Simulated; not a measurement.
The relaxed structure here is a generated cell of Hf: the first start was made by placing the elements on the sites of a structure type, and the end was not matched to a known phase here, so it may be hypothetical. Known forms of Hf include space group No. 194.

The end point of a relaxation of Hf. Space group Ia-3d (No. 230). These are r2SCAN (plane waves to 500 eV, PAW, scalar-relativistic) values and carry that method's errors.

Space group Ia-3d (No. 230); a = b = c = 7.4774 Å, α = β = γ = 90.00°

```csv
atom,site,symmetry,x,y,z
Hf,16b,.32,0.1250,0.1250,0.1250
```
(The calculation used a cell of 8 atoms; values per cell refer to that cell.)

```yaml
volume_per_atom: 26.13 Å³
band_gap: zero (metallic)
Density of states at the Fermi level: about 2.0 states/eV/atom (0.05 eV Fermi–Dirac broadening, 9×9×9 k-mesh)
shortest_distances: Hf–Hf 2.64 Å
k-mesh: 9×9×9
```

Band energies at high-symmetry points (eV from the Fermi level; labels of this space group; no spin-orbit coupling), from −5 eV up to 2.1 eV:

| point | energies |
|---|---|
| Γ | -2.27 -2.27 -2.06 -2.06 -2.06 -1.33 -1.33 -1.33 -1.33 -0.85 -0.85 -0.85 -0.39 -0.39 -0.39 -0.29 -0.29 -0.22 -0.22 -0.22 0.24 1.51 1.51 1.63 1.63 1.63 |
| H | -3.23 -3.23 -3.23 -3.23 -3.23 -3.23 -1.46 -1.46 -1.46 -1.46 -1.46 -1.46 0.36 0.36 0.51 0.51 0.51 0.51 0.86 0.86 0.86 0.86 0.86 0.86 2.05 2.05 2.05 2.05 2.05 2.05 |
| N | -4.65 -4.65 -2.88 -2.88 -1.90 -1.90 -1.80 -1.80 -1.53 -1.53 -0.46 -0.46 -0.45 -0.45 -0.12 -0.12 -0.06 -0.06 0.67 0.67 0.84 0.84 1.05 1.05 1.58 1.58 |
| P | -3.98 -3.98 -3.98 -3.98 -1.97 -1.97 -1.97 -1.97 -0.54 -0.54 -0.54 -0.54 -0.33 -0.33 -0.33 -0.33 0.30 0.30 0.30 0.30 0.71 0.71 0.71 0.71 |

The calculation was run without spin polarisation, so it does not show whether this structure would carry a magnetic moment.

The run could not lose the symmetry of its start: the end is stationary, and may be a saddle point rather than a minimum.
